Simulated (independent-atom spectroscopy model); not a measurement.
Simulated: angle-resolved photoelectron peak ratio of a uniform film on a substrate, with effective attenuation lengths from TPP-2M inelastic mean free paths (nominal band gaps) corrected for elastic scattering by the single-scattering albedo, Dirac-Hartree-Slater cross sections, magic-angle geometry in the dipole approximation. Angles are from the surface normal. Film Rh (11.36 g/cm³) on MgO (3.58 g/cm³), photon energy 1486.7 eV, peaks Rh 3d5/2 (film) and Mg 1s (substrate).

Attenuation lengths: 1.27 nm for the film peak in the film, 0.358 nm for the substrate peak in the film and 0.545 nm in the substrate.

**Question.** The model is R = R∞·[1 − exp(−d/(L_f cos θ))]/exp(−d/(L_s cos θ)), with L_f and L_s the lengths of the film and substrate peaks in the film, and R∞ = 2.075 the ratio of the two bulk signals. How thick is the film?

```csv
emission angle (°),film/substrate ratio
0,9.42
10,9.86
20,11.4
30,14.8
40,22.5
45,30.3
50,44.2
55,72.1
```

**Answer.** d = 0.81 nm. At normal emission 1 − exp(−d/L_f) = 0.472 and exp(−d/L_s) = 0.104, which gives R ≈ 9.42.
